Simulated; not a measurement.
Relaxed-ion elastic tensor of LaOF in space group R-3m (No. 166; La on 6c, O on 6c, F on 6c) in GPa (Voigt order), the unnamed program at the PBEsol level (PAW); density 6.19 g/cm³, 15.55 Å³ per atom.

```tsv
	1	2	3	4	5	6
1	194	87.9	82.8	7.7	0.0	0.0
2	87.9	194	82.8	-7.7	0.0	0.0
3	82.8	82.8	178	0.0	0.0	0.0
4	7.7	-7.7	0.0	56.1	0.0	0.0
5	0.0	0.0	0.0	0.0	56.1	7.7
6	0.0	0.0	0.0	0.0	7.7	53.1
```

Is the crystal mechanically stable?

Yes: the smallest eigenvalue of C is 46.7 GPa.

Work out the Voigt, Reuss and Hill averages.

K_V = 119, K_R = 119, K_H = 119; G_V = 53.9, G_R = 52.9, G_H = 53.4 GPa.

Give Young's modulus, Poisson's ratio, Pugh's ratio and the universal anisotropy index.

E = 9KG/(3K + G) = 139 GPa; ν = 0.30; K/G = 2.23 (ductile by the Pugh limit of 1.75); A_U = 5G_V/G_R + K_V/K_R − 6 = 0.09.

Estimate the sound speeds and the Debye temperature.

v_l = √((K + 4G/3)/ρ) = 5540 m/s, v_t = √(G/ρ) = 2940 m/s, mean 3280 m/s; Θ = (h/k)(3n/4πV)^(1/3) v_m = 392 K.

How much does each axis shrink under pressure?

Linear compressibilities β_i = Σ_j S_ij (j = 1 to 3): x 2.6, y 2.6, z 3.2 per TPa.

The first step of the workflow began from a Materials Project structure, measured or hypothetical; the Crystallography Open Database files this formula in space group No. 166, but the cells were not matched. Whether it is the stable phase at ambient conditions was not checked. Symmetry was held in the PBEsol relaxation; its stability against distortions is not shown here. Spin–orbit coupling is left out wherever it is not named.

Potentials: the later of the program's two PAW sets.
